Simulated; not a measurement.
Consider the following.

CoAs:
Space group P6₃/mmc (No. 194); a = b = 3.511 Å, c = 4.948 Å, α = β = 90.00°, γ = 120.00°

| atom | site | symmetry | x | y | z |
|---|---|---|---|---|---|
| Co | 2a | -3m. | 0.0000 | 0.0000 | 0.0000 |
| As | 2c | -6m2 | 0.3333 | 0.6667 | 0.2500 |

This is the PBEsol-relaxed structure.

Question: All from PBEsol in a plane-wave PAW code, unless another level is named. Estimate the electronic character.

Answer: metallic (no gap).

Question: What about the density of states at the Fermi level?

Answer: 0.59 states/eV per atom (mean over ±0.08 eV).

Question: Next, the formation energy from the elements (no fitted shifts)?

Answer: -0.33 eV/atom.

Space group P6_3/mmc (NiAs type). The start of the workflow was typed in or built on a structure type; neither database checked (COD, Materials Project) lists it. COD files the formula under space group No. 63, so this cell is another polymorph or a model. Its standing as an ambient phase is unchecked. Symmetry was held in the PBEsol relaxation; of distortions, only those at the zone centre were tested. The workflow began spin-polarised and lost its moments. The volume moved by -19 % from the start of the relaxation. The references are the lowest solids computed at this level, not always the standard phases. Spin–orbit coupling is left out wherever it is not named.

Potentials: the earlier of the program's two PAW sets. The files were generated under PBE; for other functionals the program regenerates the frozen cores, and for LDA and PBEsol the local potential too.
